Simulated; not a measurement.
An input:

Input:
```yaml
crystal:
  lattice:
    - [10.5271552195, 0.0, 0.0]
    - [0.0, 3.7075417995, 0.0]
    - [0.0, 0.0, 3.7080277768]
  atoms:
    - { symbol: La, position: [0.1268764138, 0.25, 0.2526761663] }
    - { symbol: La, position: [0.3731235862, 0.75, 0.7526761663] }
    - { symbol: La, position: [0.8731235862, 0.75, 0.7473238337] }
    - { symbol: La, position: [0.6268764138, 0.25, 0.2473238337] }
    - { symbol: N, position: [0.8673744763, 0.25, 0.2564291801] }
    - { symbol: N, position: [0.6326255237, 0.75, 0.7564291801] }
    - { symbol: N, position: [0.1326255237, 0.75, 0.7435708199] }
    - { symbol: N, position: [0.3673744763, 0.25, 0.2435708199] }
kpoints:
  mp_grid: { grid: [4, 11, 11] }
basis: { xc_grid: 2 }
hamiltonian:
  xc: pbesol
  pseudopotentials: { kind: paw }
scf:
  occupations: { method: gaussian, width: 0.05 }
relax:
  f_tol: 0.002
  max_steps: 60
  cell: { stress_tol: 0.015 }
output: { eigenvalues: true }
```

Task: How many symmetry operations and irreducible k-points will the run report?

Result: 8 operations, 108 of 484 k-points.

Task: With a cutoff of 420 eV, how many plane waves at Γ?

Result: 2843.

It took about 6 core-minutes (a rough figure) on shared server cores.

Space group Pnma (nearly P4/nmm once relaxed). The start of the workflow was typed in or built on a structure type; the Crystallography Open Database copy checked does not list it. COD files the formula under space group No. 225, so this cell is another polymorph or a model. Its standing as an ambient phase is unchecked. Symmetry was held in the PBEsol relaxation; whether a distortion lowers the energy is not shown. Scalar-relativistic: spin–orbit coupling is off unless named, which matters more the heavier the elements.

Potentials: the later of the program's two PAW sets.

The program is a plane-wave DFT code.
